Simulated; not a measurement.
NaTl2MoF6:
```xyz
10
Lattice="0.0000 4.3004 4.3004 4.3004 0.0000 4.3004 4.3004 4.3004 0.0000" Properties=species:S:1:pos:R:3 pbc="T T T"
Na     4.3004     4.3004     4.3004
Tl     6.4506     6.4506     6.4506
Tl     2.1502     2.1502     2.1502
Mo     0.0000     0.0000     0.0000
F      4.3004     6.5454     4.3004
F      4.3004     2.0553     4.3004
F      2.0553     4.3004     4.3004
F      6.5454     4.3004     4.3004
F      4.3004     4.3004     6.5454
F      4.3004     4.3004     2.0553
```
The run started spin-polarised and ended ferromagnetic.

Relaxed with r²SCAN.

Problem. Give charges and volumes of the independent atoms from Bader basins, plane-wave PAW r²SCAN.

Solution. 

```csv
atom,Bader charge (e),Bader volume (Å³)
Na1,+0.91,7.5
Tl2,+0.89,27.1
Mo4,+2.08,12.1
F5,-0.79,14.2
```

Space group Fm-3m. The first step of the workflow began from a Materials Project structure, measured or hypothetical; the Crystallography Open Database files this formula in space group No. 225, but the cells were not matched. Its standing as an ambient phase is unchecked. The r²SCAN relaxation kept the symmetry of its start; whether a distortion lowers the energy is not shown. Magnetic state: ferromagnetic, chosen from 3 collinear starts compared on coarse meshes (ties went to the first, and starts can fall back to one state), not a proven ground state. Other orbital occupations within this spin state were not tried. No Hubbard U is applied. Scalar-relativistic: spin–orbit coupling is off unless named, which matters more the heavier the elements.

Potentials: the later of the program's two PAW sets.
